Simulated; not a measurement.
MgHg4Te5 in the borrowed KNa4Cl5 type (No. 71): a relaxation of cell and atoms in a plane-wave code (PBEsol). The start is a rough guess from atomic radii.

```yaml
crystal:
  lattice:
    - [-2.31962859, 3.34789557, 11.73517242]
    - [2.31962859, -3.34789557, 11.73517242]
    - [2.31962859, 3.34789557, -11.73517242]
  atoms:
    - { symbol: Mg, position: [0.0, 0.0, 0.0] }
    - { symbol: Hg, position: [0.60340797, 0.60340797, 0.0] }
    - { symbol: Hg, position: [0.20469294, 0.20469294, 0.0] }
    - { symbol: Hg, position: [0.79530706, 0.79530706, 0.0] }
    - { symbol: Hg, position: [0.39659203, 0.39659203, 0.0] }
    - { symbol: Te, position: [0.88803355, 0.38803355, 0.5] }
    - { symbol: Te, position: [0.69906592, 0.19906592, 0.5] }
    - { symbol: Te, position: [0.30093408, 0.80093408, 0.5] }
    - { symbol: Te, position: [0.5, 0.0, 0.5] }
    - { symbol: Te, position: [0.11196645, 0.61196645, 0.5] }
kpoints:
  mp_grid: { grid: [6, 6, 6] }
hamiltonian:
  xc: pbesol
scf:
  occupations: { method: fermi_dirac, width: 0.03 }
relax:
  f_tol: 0.01
  cell: {}
  max_steps: 120
```

The trajectory has 7 recorded frames, each with fractional positions and then forces in eV/Å along x, y and z. The last, and any step after a large change of cell, is solved on a basis re-selected at its cell; pressure is positive in compression.

Step 1: energy 0.0 meV/atom from step 1, largest force component 0.346 eV/Å, pressure -7.61 GPa; a = 12.422 Å, b = 12.422 Å, c = 12.422 Å, α = 158.48°, β = 148.73°, γ = 38.28°
```
Mg 0.0000 0.0000 0.0000     0.000   0.000   0.000
Hg 0.6034 0.6034 0.0000     0.000   0.000   0.027
Hg 0.2047 0.2047 0.0000     0.000   0.000   0.062
Hg 0.7953 0.7953 0.0000     0.000   0.000  -0.062
Hg 0.3966 0.3966 0.0000     0.000   0.000  -0.027
Te 0.8880 0.3880 0.5000     0.000   0.000   0.346
Te 0.6991 0.1991 0.5000     0.000   0.000   0.090
Te 0.3009 0.8009 0.5000     0.000   0.000  -0.090
Te 0.5000 0.0000 0.5000     0.000   0.000   0.000
Te 0.1120 0.6120 0.5000     0.000   0.000  -0.346
```

Step 2: energy -221.1 meV/atom from step 1, largest force component 0.540 eV/Å, pressure -5.47 GPa; a = 11.820 Å, b = 11.820 Å, c = 11.820 Å, α = 158.50°, β = 148.72°, γ = 38.27°
```
Mg 0.0000 0.0000 0.0000     0.000   0.000   0.000
Hg 0.6034 0.6034 0.0000     0.000   0.000  -0.118
Hg 0.2048 0.2048 0.0000     0.000   0.000   0.059
Hg 0.7952 0.7952 0.0000     0.000   0.000  -0.059
Hg 0.3966 0.3966 0.0000     0.000   0.000   0.118
Te 0.8903 0.3903 0.5000     0.000   0.000   0.540
Te 0.6997 0.1997 0.5000     0.000   0.000   0.046
Te 0.3003 0.8003 0.5000     0.000   0.000  -0.046
Te 0.5000 0.0000 0.5000     0.000   0.000   0.000
Te 0.1097 0.6097 0.5000     0.000   0.000  -0.540
```

Q: How does the relaxation go on, and where does it end?

A:
Step 3: energy -326.2 meV/atom from step 1, largest force component 0.393 eV/Å, pressure -0.03 GPa; a = 11.266 Å, b = 11.266 Å, c = 11.266 Å, α = 158.48°, β = 148.87°, γ = 38.15°
```
Mg 0.0000 0.0000 0.0000     0.000   0.000   0.000
Hg 0.6009 0.6009 0.0000     0.000   0.000  -0.095
Hg 0.2043 0.2043 0.0000     0.000   0.000  -0.130
Hg 0.7957 0.7957 0.0000     0.000   0.000   0.130
Hg 0.3991 0.3991 0.0000     0.000   0.000   0.095
Te 0.8979 0.3979 0.5000     0.000   0.000   0.393
Te 0.6995 0.1995 0.5000     0.000   0.000  -0.093
Te 0.3005 0.8005 0.5000     0.000   0.000   0.093
Te 0.5000 0.0000 0.5000     0.000   0.000   0.000
Te 0.1021 0.6021 0.5000     0.000   0.000  -0.393
```

Step 4: energy -332.8 meV/atom from step 1, largest force component 0.192 eV/Å, pressure +0.38 GPa; a = 11.217 Å, b = 11.217 Å, c = 11.217 Å, α = 158.30°, β = 149.07°, γ = 38.10°
```
Mg 0.0000 0.0000 0.0000     0.000   0.000   0.000
Hg 0.5992 0.5992 0.0000     0.000   0.000   0.104
Hg 0.1997 0.1997 0.0000     0.000   0.000   0.003
Hg 0.8003 0.8003 0.0000     0.000   0.000  -0.003
Hg 0.4008 0.4008 0.0000     0.000   0.000  -0.104
Te 0.9062 0.4062 0.5000     0.000   0.000  -0.192
Te 0.6993 0.1993 0.5000     0.000   0.000  -0.060
Te 0.3007 0.8007 0.5000     0.000   0.000   0.060
Te 0.5000 0.0000 0.5000     0.000   0.000   0.000
Te 0.0938 0.5938 0.5000     0.000   0.000   0.192
```

Step 5: energy -334.6 meV/atom from step 1, largest force component 0.048 eV/Å, pressure 0.00 GPa; a = 11.270 Å, b = 11.270 Å, c = 11.270 Å, α = 158.27°, β = 149.36°, γ = 37.87°
```
Mg 0.0000 0.0000 0.0000     0.000   0.000   0.000
Hg 0.6001 0.6001 0.0000     0.000   0.000  -0.022
Hg 0.2009 0.2009 0.0000     0.000   0.000   0.009
Hg 0.7991 0.7991 0.0000     0.000   0.000  -0.009
Hg 0.3999 0.3999 0.0000     0.000   0.000   0.022
Te 0.9042 0.4042 0.5000     0.000   0.000  -0.004
Te 0.6983 0.1983 0.5000     0.000   0.000   0.048
Te 0.3017 0.8017 0.5000     0.000   0.000  -0.048
Te 0.5000 0.0000 0.5000     0.000   0.000   0.000
Te 0.0958 0.5958 0.5000     0.000   0.000   0.004
```

Step 6: energy -334.7 meV/atom from step 1, largest force component 0.007 eV/Å, pressure +0.01 GPa; a = 11.261 Å, b = 11.261 Å, c = 11.261 Å, α = 158.21°, β = 149.37°, γ = 37.90°
```
Mg 0.0000 0.0000 0.0000     0.000   0.000   0.000
Hg 0.6001 0.6001 0.0000     0.000   0.000  -0.001
Hg 0.2008 0.2008 0.0000     0.000   0.000   0.007
Hg 0.7992 0.7992 0.0000     0.000   0.000  -0.007
Hg 0.3999 0.3999 0.0000     0.000   0.000   0.001
Te 0.9041 0.4041 0.5000     0.000   0.000   0.002
Te 0.6989 0.1989 0.5000     0.000   0.000   0.003
Te 0.3011 0.8011 0.5000     0.000   0.000  -0.003
Te 0.5000 0.0000 0.5000     0.000   0.000   0.000
Te 0.0959 0.5959 0.5000     0.000   0.000  -0.002
```

Step 7: energy -333.7 meV/atom from step 1, largest force component 0.006 eV/Å, pressure -0.01 GPa; a = 11.261 Å, b = 11.261 Å, c = 11.261 Å, α = 158.21°, β = 149.37°, γ = 37.90°
```
Mg 0.0000 0.0000 0.0000     0.000   0.000   0.000
Hg 0.6001 0.6001 0.0000     0.000   0.000  -0.001
Hg 0.2008 0.2008 0.0000     0.000   0.000   0.006
Hg 0.7992 0.7992 0.0000     0.000   0.000  -0.006
Hg 0.3999 0.3999 0.0000     0.000   0.000   0.001
Te 0.9041 0.4041 0.5000     0.000   0.000   0.002
Te 0.6989 0.1989 0.5000     0.000   0.000   0.003
Te 0.3011 0.8011 0.5000     0.000   0.000  -0.003
Te 0.5000 0.0000 0.5000     0.000   0.000   0.000
Te 0.0959 0.5959 0.5000     0.000   0.000  -0.002
```

In 6 steps the volume changed by -26.0 %; between the first SCF and the last, each on a basis chosen for its cell, the energy fell by 334 meV an atom. Final cell: space group Immm (No. 71), orthorhombic; a = 4.256 Å, b = 5.948 Å, c = 21.301 Å in the conventional setting, 26.96 Å³ an atom. Around Mg lie 6 Te at 2.95–2.97 Å; around Hg lie 6 Te at 2.98–3.01 Å; around Hg lie 6 Te at 2.97–3.09 Å; around Te lie 2 Mg at 2.95 Å and 4 Hg at 2.98–3.09 Å; around Te lie 6 Hg at 2.97–3.02 Å; around Te lie 2 Mg at 2.97 Å and 4 Hg at 3.01 Å.

Run as `dft run input.yaml --threads 4 --pin off --max-ram 4608MiB --backend cpu --events-out ev --progress --plain --runs-dir out`. It took 5.2 min on 4 threads of Intel(R) Xeon(R) Processor @ 2.50GHz (Skylake/Cascade Lake), with other jobs on the host, load about 0.9 per core; peak host memory 1.8 GiB.

Simulation only: spin-unpolarised, and no claim that this is the phase found in nature.

Overlapping bands make a metal at that level, for which these meshes are coarse; small forces, stresses and energy differences are uncertain. A small overlap in a semilocal functional can be an artefact that a hybrid or GW lifts.
